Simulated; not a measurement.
**GePt, first-principles data**

GePt:
```yaml
crystal:
  lattice:
    - [3.14250, 0.00000, 0.00000]
    - [0.00000, 3.14250, 0.00000]
    - [0.00000, 0.00000, 3.14250]
  atoms:
    - { symbol: Pt, position: [0.00000, 0.00000, 0.00000] }
    - { symbol: Ge, position: [0.50000, 0.50000, 0.50000] }
```

Space group Pm-3m (No. 221), CsCl type; conventional cell a = 3.142 Å, b = 3.142 Å, c = 3.142 Å, α = 90.00°, β = 90.00°, γ = 90.00°.

Method: PBEsol in a plane-wave PAW code. Structure relaxed to zero pressure with the same functional. Other levels are named where they apply.

### Cell and energy

```
Quantity                                                       Value
-----------------------------------------------------  -------------
Volume per atom                                             15.52 Å³
Density                                                  14.33 g/cm³
Formation energy from the elements (no fitted shifts)  -0.16 eV/atom
```

### Electronic structure

```
Item                                                                         Value
------------------------------------  --------------------------------------------
Electronic character                                             metallic (no gap)
Density of states at the Fermi level  0.45 states/eV per atom (mean over ±0.08 eV)
Gap with spin–orbit coupling                                       none (metallic)
```

### Mechanics

```
Property                                                                      Result
--------------------------------------------  --------------------------------------
Bulk modulus (Birch–Murnaghan fit)                                           171 GPa
Pressure derivative B′                                                           5.2
Elastic constants (relaxed ions, GPa)               C11 = 186, C12 = 156, C44 = 14.0
Mechanical stability                          stable (all eigenvalues of C positive)
Hill bulk and shear moduli                                          166 and 14.5 GPa
Young's modulus                                                             42.2 GPa
Poisson's ratio                                                                 0.46
Debye temperature from the elastic constants                                   137 K
```

### Phonons

```
Item                                            Value
-----------------------------  ----------------------
Highest zone-centre frequency                89 cm^-1
Zone-centre stability          no imaginary mode at Γ
```

The cell is a constructed one: a structure type filled with these elements; neither database checked (COD, Materials Project) lists it. COD files the formula under space group No. 62, so this cell is another polymorph or a model. Its standing as an ambient phase is unchecked. The cell was relaxed with PBEsol under the symmetry of its start. The run is not spin-polarised. As this level gives no gap, shear constants depend on the k-mesh and smearing (Fermi–Dirac, 0.1 eV here). As this level gives no gap, phonon frequencies hold no LO–TO term and depend on the k-mesh and smearing (Fermi–Dirac, 0.1 eV here). The references are the lowest solids computed at this level, not always the standard phases. Spin–orbit coupling is left out wherever it is not named.

Potentials: the earlier of the program's two PAW sets. The files were generated under PBE; for other functionals the program regenerates the frozen cores, and for LDA and PBEsol the local potential too.
